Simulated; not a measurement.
Zn3SO2 and its competing phases

Computed with DFT PBE, scalar-relativistic, plane waves, PAW. All cells share a 420 eV cutoff and Γ-centred k meshes spaced at most about 0.3 Å⁻¹ (about 0.25 or finer for metals, 2π included). No spin polarisation.

Formation energies are uncorrected and refer to the elements' standard structures at the same level (O₂ as a molecule).

These are static total energies at zero pressure. The reference form of S is held partly by dispersion forces, which this level lacks.

The competitors are the elements and 12 reference phases of this chemical system (from databases or known types, among them S3O4, S8O, SO2, SO3, SO4, Zn3S2O9, Zn5O12, ZnO), relaxed at the same level; other known phases may be missing.

The candidate was reached from: S and O ordered on zinc blende sites.

```xyz
6
Lattice="3.4603 0.0000 0.0000 -1.7301 2.9967 0.0000 0.0000 0.0000 8.5113" Properties=species:S:1:pos:R:3 pbc="T T T"
Zn    0.0000    0.0000    0.2904
Zn    0.0000    1.9978    5.4170
Zn    1.7301    0.9989    2.8404
S     0.0000    1.9978    7.7534
O     1.7301    0.9989    4.8330
O     0.0000    0.0000    2.2718
```

The lowest competing mixture at this composition:

```
phase       space group             source  share of atoms  ΔE_f (eV/atom)
  ZnO  P6_3mc (No. 186)  Materials Project          0.6667          -1.424
  ZnS   F-43m (No. 216)                COD          0.3333          -0.822
```

Question: What are the hull's energy here, the candidate's formation energy and its margin?

Answer: The hull lies at -1.223 eV/atom, the weighted sum of the last column. The candidate has -1.100 eV/atom, which is 123 meV/atom above it (124 meV/atom from unrounded values). The candidate matches no cell in the subsets of the Crystallography Open Database and the Materials Project at hand. It is metastable at best. Whether it is a true minimum wasn't tested by phonons.
